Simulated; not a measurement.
MoSi2-type CmCl2

The computed numbers are results of PBEsol, scalar-relativistic (collinear spin) in a plane-wave PAW code at 420 eV, Γ-centred 12×12×12 mesh, 0.05 eV Gaussian smearing; PAW files: the program's generated set soft_2.

Space group I4/mmm (No. 139). a = 3.422 Å, b = 3.422 Å, c = 12.426 Å, α = 90.00°, β = 90.00°, γ = 90.00°
```json
{"atom": "Cm", "site": "2a", "symmetry": "4/mmm", "x": "0.0000", "y": "0.0000", "z": "0.0000"}
{"atom": "Cl", "site": "4e", "symmetry": "4mm", "x": "0.0000", "y": "0.0000", "z": "0.3738"}
```

The structure was built from a prototype; whether the compound forms in it isn't claimed.

Magnetic state: ferromagnetic, site spin moments Cm 6.51 μB.

**Question.** Which orbitals carry the states at the Fermi level, and how many states are there?

**Answer.** Within 0.1 eV of it: Cm 5f 84 %, Cm 6d 14 % (shares among the projected shells). The Fermi level sits on a steep edge: the density of states is 1.4, 5.9 and 10.2 states/eV per cell at −0.1, 0 and +0.1 eV.

Density of states (tetrahedra, averaged over 0.3 eV; states/eV per cell of 3 atoms; energy in eV from the Fermi level):

```tsv
E (eV)	DOS
-5.80	3.1
-5.50	3.4
-5.20	6.0
-4.90	5.9
-4.60	2.3
-4.30	0.1
-4.00	0.0
-3.70	0.0
-3.40	10.1
-3.10	9.2
-2.80	3.8
-2.50	0.3
-2.20	0.0
-1.90	0.1
-1.60	0.1
-1.30	0.1
-1.00	0.3
-0.70	0.8
-0.40	0.7
-0.10	2.8
0.20	8.9
0.50	10.2
0.80	3.6
1.10	1.4
1.40	0.9
1.70	1.1
2.00	1.8
2.30	1.5
2.60	3.0
2.90	2.5
3.20	3.1
3.50	4.5
3.80	3.6
4.10	2.9
4.40	2.4
4.70	2.2
5.00	1.5
```

Semilocal functionals without a Hubbard U often give a metal, as here, for f-electron compounds that are insulators. No spin–orbit coupling, a notable omission for heavy elements. Site moments are of spin, integrated over atomic spheres. The structure is built of weakly bound layers, and this functional has no dispersion term, so their spacing and all that hangs on it (volume, the soft elastic constants, low modes, dielectric constants) are poorly given. No antiparallel order was tried.

Time and hardware: the run behind this (3 atoms in its input, 3 SCF iterations) took 31 s on 4 threads (processor not recorded). The command was `dft run input.yaml --threads 4 --pin off --max-ram 4096MiB --backend cpu --events-out ev --progress --plain --runs-dir out`. The program was a development build.
